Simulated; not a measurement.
The cell whose phonons are given is a generated cell of TiTe2: the first start was made by placing the elements on the sites of a structure type, and the end was not matched to a known phase here, so it may be hypothetical. Known forms of TiTe2 include space group No. 164.

Phonons of a relaxed structure of TiTe$_{2}$ by density-functional perturbation theory (low response-accuracy setting, no LO–TO term) at Γ and zone-boundary points with q components 0 or ½ of the primitive reciprocal vectors. The numbers are results of PBE (plane waves to 420 eV, PAW, scalar-relativistic), not measurements. Γ-centred k-mesh 12×12×12, Fermi–Dirac smearing 0.05 eV. The values are rounded to 5 cm⁻¹; in metals and narrow-gap cells they move by 10 % and more with mesh and smearing.

```
CELL_PARAMETERS angstrom
      0.00000     3.44333     3.44333
      3.44333     0.00000     3.44333
      3.44333     3.44333     0.00000
ATOMIC_POSITIONS crystal
  Te 0.25000 0.25000 0.25000
  Te 0.75000 0.75000 0.75000
  Ti 0.00000 0.00000 0.00000
```

Space group Fm-3m (No. 225), AFLOW prototype AB2_cF12_225_a_c (C1, as in CaF2).

### Question
Is this structure dynamically stable at those wavevectors?

### Answer
It is dynamically unstable: imaginary modes at X (½, ½, 0) (60i cm⁻¹).

### Question
Give the phonon wavenumbers.

### Answer
```json
[
 {"q": "Γ", "wavenumbers (cm⁻¹; i marks imaginary)": "0 (×3), 105 (×3), 135 (×3)"},
 {"q": "L (½, 0, 0)", "wavenumbers (cm⁻¹; i marks imaginary)": "45 (×2), 85, 90, 95 (×2), 100 (×2), 125"},
 {"q": "X (½, ½, 0)", "wavenumbers (cm⁻¹; i marks imaginary)": "60i, 10i (×2), 65 (×2), 115 (×2), 135, 145"}
]
```

### Question
The atoms are displaced along the most unstable mode at X (½, ½, 0) (largest move 0.15 Å) and cell and atoms are relaxed. What results?

### Answer
The pattern moves Te by 1.00, Ti by 0.00 (largest amplitude of each element, relative to the largest of all) and lowers the symmetry to P4₂/nmc (No. 137) in a cell of 6 atoms. On relaxation it does not go back: it reaches P4₂/nmc (No. 137), 0.04 eV/atom below the parent; volume +1.2 %.

```cif
data_Te4Ti2
_chemical_formula_sum 'Te4 Ti2'
_space_group_name_H-M_alt 'P42/nmc :1'
_space_group_IT_number 137
_space_group_name_Hall 'P 4n 2n -1n'
_cell_length_a 4.84625
_cell_length_b 4.84625
_cell_length_c 7.03932
_cell_angle_alpha 90.000
_cell_angle_beta 90.000
_cell_angle_gamma 90.000
loop_
_space_group_symop_operation_xyz
  'x, y, z'
  '-y+1/2, x+1/2, z+1/2'
  '-x, -y, z'
  'y+1/2, -x+1/2, z+1/2'
  'x+1/2, -y+1/2, -z+1/2'
  '-y, -x, -z'
  '-x+1/2, y+1/2, -z+1/2'
  'y, x, -z'
  '-x+1/2, -y+1/2, -z+1/2'
  'y, -x, -z'
  'x+1/2, y+1/2, -z+1/2'
  '-y, x, -z'
  '-x, y, z'
  'y+1/2, x+1/2, z+1/2'
  'x, -y, z'
  '-y+1/2, -x+1/2, z+1/2'
loop_
_atom_site_label
_atom_site_type_symbol
_atom_site_symmetry_multiplicity
_atom_site_Wyckoff_symbol
_atom_site_fract_x
_atom_site_fract_y
_atom_site_fract_z
_atom_site_occupancy
Te1 Te 4 d 0.50000 0.00000 0.20264 1
Ti1 Ti 2 a 0.00000 0.00000 0.00000 1
```

No spin polarisation in the result. A magnetic state may lie lower.
